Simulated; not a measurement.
MoTe$_{2}$:
```
CELL_PARAMETERS angstrom
      3.47203     0.00000     0.00000
      0.00000     6.32789     0.00000
      0.00000     0.00000    49.00000
ATOMIC_POSITIONS crystal
  Te 0.00000 0.94346 0.39603
  Te 0.50000 0.45216 0.38430
  Mo 0.00000 0.55313 0.42421
  Te 0.50000 0.80108 0.45609
  Te 0.00000 0.29155 0.46799
  Mo 0.50000 0.19148 0.42805
  Te 0.50000 0.19892 0.54391
  Te 0.00000 0.70845 0.53201
  Mo 0.50000 0.80852 0.57195
  Te 0.00000 0.05654 0.60397
  Te 0.50000 0.54784 0.61570
  Mo 0.00000 0.44687 0.57579
```
Free-standing layer in the xy plane with vacuum along z and no interaction between images.

Relaxed with r²SCAN+D4.

All from plane-wave PAW r²SCAN+D4, unless another level is named. Give the electronic character.

metallic.

And the work function?

4.68 eV.

Space group P2/m (bilayer, started shifted by a/2). The layer was typed in or built on a layer type; whether it exists free-standing was not checked. The r²SCAN+D4 relaxation kept the symmetry of its start; its stability against distortions is not shown here. The run is not spin-polarised. Spin–orbit coupling is left out wherever it is not named.

Potentials: the later of the program's two PAW sets.
